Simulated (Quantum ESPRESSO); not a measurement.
Kohn-Sham bands of Mo₂N (anti-anatase)

```xyz
6
Lattice="4.2556 0.0000 0.0000 0.0000 4.2556 0.0000 -2.1278 -2.1278 3.9751" Properties=species:S:1:pos:R:3 pbc="T T T"
Mo     2.1278     0.0000    -0.1037
Mo     0.0000     0.0000     1.8839
Mo     0.0000     0.0000    -1.8839
Mo     0.0000    -2.1278     0.1037
N     -2.1278     0.0000     1.9875
N      2.1278     2.1278     0.0000
```

Cell from Materials Project (mp-27953), symmetrised, no further relaxation. COD (Crystallography Open Database) has an entry of this formula and space group (matched by these alone). Level: PBE, no spin polarisation, no spin-orbit coupling; pw.x of Quantum ESPRESSO at 68 Ry with PseudoDojo potentials, 6×6×6 k-points, Wannier90. Density: 8×8×8 mesh, cold smearing 0.01 Ry.

List the Kohn-Sham levels between −8 and 3.0 eV relative to the Fermi level at the high-symmetry points, as a band run of pw.x on that density gives them (levels within 2 meV counted together).


```
point  k (reciprocal lattice)                                                                                                                                               levels (eV)
-----  ----------------------  --------------------------------------------------------------------------------------------------------------------------------------------------------
Γ           0.000 0.000 0.000      -6.92, -5.94 (×2), -5.55, -5.45, -5.30 (×2), -5.19, -4.55, -2.18 (×2), -1.35, -0.96 (×2), -0.52 (×2), -0.42, 0.35, 1.73, 2.25, 2.48, 2.69, 2.81 (×2)
X          0.500 0.500 -0.500                                                    -6.92 (×2), -2.97 (×2), -2.96 (×2), -1.88 (×2), -1.74 (×2), 0.06 (×2), 1.46 (×2), 1.62 (×2), 2.79 (×2)
P          0.500 0.500 -0.250                                                    -6.99 (×2), -3.37 (×2), -2.91 (×2), -1.39 (×2), -1.28 (×2), 0.70 (×2), 0.99 (×2), 1.68 (×2), 1.77 (×2)
N           0.500 0.000 0.000   -7.79, -7.01, -6.65, -6.60, -5.46, -3.68, -3.57, -3.15, -2.81, -2.42, -2.20, -1.91, -0.65, -0.33, -0.04, 0.25, 1.06, 1.17, 1.52, 1.54, 1.62, 2.77, 2.98
M           0.000 0.000 0.500                            -6.52 (×2), -5.77 (×2), -5.00 (×2), -4.92 (×2), -3.99 (×2), -3.64 (×2), -0.17 (×2), 0.10 (×2), 0.55 (×2), 1.69 (×2), 2.41 (×2)
S           0.357 0.000 0.322  -7.92, -7.06, -6.85, -6.46, -6.35, -5.17, -4.34, -4.26, -3.87, -3.20, -2.56, -2.02, -1.38, -1.26, -0.36, -0.23, 0.98, 1.18, 1.23, 1.67, 1.94, 2.08, 2.86
S_0        0.643 0.000 -0.322  -7.92, -7.06, -6.85, -6.46, -6.35, -5.17, -4.34, -4.26, -3.87, -3.20, -2.56, -2.02, -1.38, -1.26, -0.36, -0.23, 0.98, 1.18, 1.23, 1.67, 1.94, 2.08, 2.86
R          0.643 0.357 -0.500                                        -7.44 (×2), -6.74 (×2), -3.47 (×2), -2.69 (×2), -2.50 (×2), -1.79 (×2), 0.45 (×2), 1.03 (×2), 1.71 (×2), 2.32 (×2)
G           0.357 0.357 0.143                                        -7.44 (×2), -6.74 (×2), -3.47 (×2), -2.69 (×2), -2.50 (×2), -1.79 (×2), 0.45 (×2), 1.03 (×2), 1.71 (×2), 2.32 (×2)
```
